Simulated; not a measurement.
A starting guess for PrN:

```yaml
crystal:
  lattice:
    - [0.00000, 2.57500, 2.57500]
    - [2.57500, 0.00000, 2.57500]
    - [2.57500, 2.57500, 0.00000]
  atoms:
    - { symbol: N, position: [0.50000, 0.50000, 0.50000] }
    - { symbol: Pr, position: [0.00000, 0.00000, 0.00000], spin: 2.0 }
```

### Question
What pressure does plane-wave PAW PBEsol find here?

### Answer
-12.3 GPa.

### Question
Cell and atoms are relaxed under the start's symmetry. What changes?

### Answer
The volume shrinks by 10.0 % and the energy changes by -73 meV/atom; space group Fm-3m. Structure at the end of this first relaxation, on a coarse k-mesh:
```yaml
crystal:
  lattice:
    - [0.00000, 2.48643, 2.48643]
    - [2.48643, 0.00000, 2.48643]
    - [2.48643, 2.48643, 0.00000]
  atoms:
    - { symbol: N, position: [0.50000, 0.50000, 0.50000] }
    - { symbol: Pr, position: [0.00000, 0.00000, 0.00000] }
```

The workflow started from an entry of the Crystallography Open Database (COD). Its standing as an ambient phase is unchecked. Symmetry was held in the PBEsol relaxation; whether a distortion lowers the energy is not shown. The runs shown start from the moments given; the last run of the workflow is ferromagnetic, the only order run, not a proven ground state. The cell computed holds one magnetic atom, so no antiferromagnetic order was within reach. Caveat: open 4f shells can settle in a state that is not the lowest. No Hubbard U is applied. Spin–orbit coupling is left out wherever it is not named.

Potentials: the later of the program's two PAW sets.
